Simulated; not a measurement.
Input and command of a calculation (plane waves; scalar-relativistic PAW potentials unless the input names others):

```yaml
crystal:
  lattice:
    - [0.0, 3.2162620176, 3.2162620176]
    - [3.2162620176, 0.0, 3.2162620176]
    - [3.2162620176, 3.2162620176, 0.0]
  atoms:
    - { symbol: Ta, position: [0.25, 0.25, 0.25] }
    - { symbol: Ta, position: [0.75, 0.75, 0.75] }
    - { symbol: Ta, position: [0.5, 0.5, 0.5] }
    - { symbol: Ru, position: [0.0, 0.0, 0.0] }
basis:
  ecutwfc: 500
kpoints:
  mp_grid: { grid: [12, 12, 12] }
hamiltonian:
  xc: r2scan
  dispersion: d3bjatm
scf:
  occupations: { method: fermi_dirac, width: 0.15 }
output:
  forces: true
  eigenvalues: true
  stress: true
```

```bash
dft run input.yaml --threads 1 --pin off --max-ram 3072MiB --backend cpu --events-out ev --progress --plain --runs-dir out
```

Abridged log:
```
Basis set: ecut = 500 eV, 1687 PW (Γ), exchange–correlation on 144×144×144 points (64 copies of the dense FFT grid, shifted against one another)
Bands: 34, of which v1, the nominal top of the filled ones, is band 28 counted from 1 (27 counted from 0)
Symmetry: 48 space group operations
k-points: 72 of 1728
SCF iter   1: F=—  HF=-35725.585655 eV  |F-HF|=—  |Δ(HF+E_count)|=         —  Δρ=1.01e-2  dr2=5.13e-2  dr2_τ=7.77e-2  ethr=1.77e-3  ⟨swp⟩=4.9  Hψ=8694  notcnv=0
SCF iter   2: F=—  HF=-35725.648131 eV  |F-HF|=—  |Δ(HF+E_count)|=   6.25e-2  Δρ=5.85e-3  dr2=3.04e-2  dr2_τ=4.88e-3  ethr=9.33e-5  ⟨swp⟩=2.0  Hψ=4921  notcnv=0
SCF iter   3: F=—  HF=-35725.646305 eV  |F-HF|=—  |Δ(HF+E_count)|=   1.83e-3  Δρ=3.66e-3  dr2=2.95e-3  dr2_τ=5.31e-4  ethr=5.53e-5  ⟨swp⟩=1.1  Hψ=2455  notcnv=0
SCF iter   4: F=—  HF=-35725.647608 eV  |F-HF|=—  |Δ(HF+E_count)|=   1.30e-3  Δρ=4.69e-4  dr2=1.87e-4  dr2_τ=5.97e-5  ethr=5.36e-6  ⟨swp⟩=2.3  Hψ=3892  notcnv=0
SCF iter   5: F=—  HF=-35725.647609 eV  |F-HF|=—  |Δ(HF+E_count)|=   1.26e-6  Δρ=1.34e-4  dr2=5.21e-6  dr2_τ=1.46e-6  ethr=3.40e-7  ⟨swp⟩=2.0  Hψ=3911  notcnv=0
SCF iter   6: F=—  HF=-35725.647614 eV  |F-HF|=—  |Δ(HF+E_count)|=   4.95e-6  Δρ=5.38e-5  dr2=4.00e-6  dr2_τ=2.96e-7  ethr=9.47e-9  ⟨swp⟩=2.0  Hψ=3597  notcnv=0
SCF iter   7: F=-35725.647614 eV  HF=-35725.647614 eV  |F-HF|=4.46e-9  |Δ(HF+E_count)|=   1.30e-7  Δρ=7.74e-6  dr2=3.05e-8  dr2_τ=9.70e-9  ethr=1.82e-10  ⟨swp⟩=4.1  Hψ=10007  notcnv=0
SCF 1 converged in 7 iterations: F = -35725.647614 eV  dr2 = 3.05e-8
SCF converged after 7 iterations
Free energy (F): -35725.647614 eV
Harris-Foulkes:  -35725.647614 eV  (|F-HF|=4.46e-9)
Internal energy: -35725.468459 eV  (E = F + TS)
E sigma→0 (E₀):  -35725.558036 eV
Entropy (-TS):   -0.179155 eV (-44.789 meV/atom)
Fermi energy:    20.044768 eV
  E_disp       = -0.946651  (pairwise vdW)
--- Forces (eV/Å), atoms counted from 1 ---
  atom   1  Ta     0.00000000     0.00000000     0.00000000
  atom   2  Ta     0.00000000     0.00000000     0.00000000
  atom   3  Ta     0.00000000     0.00000000     0.00000000
  atom   4  Ru     0.00000000     0.00000000     0.00000000
--- Stress (GPa, compression-positive) ---
       -1.587342       0.000000       0.000000
        0.000000      -1.587342       0.000000
        0.000000       0.000000      -1.587342
  P = ⅓ Tr σ = -1.5873 GPa (-15.873 kbar)
```

Apart from outputs, empty bands and the relaxation, which only the reference makes, the input differs from a reference run on usual settings in hamiltonian.dispersion: not typed → "d3bjatm". The reference, at the same geometry, ended its own course with pressure -0.01 GPa, largest force 0.000 eV/Å, no gap on the mesh. This run converged in 7 SCF iterations with an energy at zero smearing 237 meV/atom below the reference's (the Hamiltonian itself differs), pressure -1.59 GPa, largest force 0.000 eV/Å, no gap on the mesh.

The run took 9.2 s on 1 thread of Intel(R) Xeon(R) 6975P-C (Granite Rapids), on a shared host, peak memory 0.68 GiB.